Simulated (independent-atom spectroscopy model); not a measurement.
X-ray reflectivity of TiN / NbN / Bi₂Se₃ / GaAs

Calculated: specular X-ray reflectivity by Parratt recursion with Névot-Croce roughness and Henke factors; no beam divergence or background; θ is the grazing angle of incidence, not 2θ. Photon energy 8047.8 eV; layers from the top.

```csv
layer,density (g/cm³),thickness (nm),roughness of its top (nm)
TiN,4.94,3.48,0.84
NbN,7.35,11.1,0.17
Bi₂Se₃,6.79,1.86,0.62
GaAs,5.32,substrate,0.21
```

(θ (°), log₁₀ R): (0.100, -0.02), (0.150, -0.03), (0.200, -0.04), (0.250, -0.05), (0.300, -0.09), (0.350, -0.22), (0.400, -0.59), (0.450, -1.52), (0.500, -2.42), (0.550, -2.06), (0.600, -2.31), (0.650, -3.13), (0.700, -3.98), (0.750, -3.15), (0.800, -3.16), (0.850, -3.59), (0.900, -4.06), (0.950, -3.58), (1.000, -3.35), (1.050, -3.38), (1.100, -3.56), (1.150, -3.77), (1.200, -3.84), (1.250, -3.83), (1.300, -3.88), (1.350, -4.03), (1.400, -4.22), (1.450, -4.35), (1.500, -4.39), (1.550, -4.47), (1.600, -4.66), (1.650, -4.98), (1.700, -5.39), (1.750, -5.47), (1.800, -5.23), (1.850, -5.06), (1.900, -5.01), (1.950, -5.09), (2.000, -5.33), (2.050, -5.78), (2.100, -5.99), (2.150, -5.52), (2.200, -5.24), (2.250, -5.16), (2.300, -5.25), (2.350, -5.52), (2.400, -5.98), (2.450, -6.10), (2.500, -5.72), (2.550, -5.50), (2.600, -5.47), (2.650, -5.59), (2.700, -5.89), (2.750, -6.33), (2.800, -6.31), (2.850, -5.97), (2.900, -5.80), (2.950, -5.79), (3.000, -5.94), (3.050, -6.25)

The reflectivity stays below one half from 0.4° on. Away from its ends the grid shows 7 minima deeper than 0.02 in log₁₀ R, and log₁₀ R is -6.2 at 3.05°.
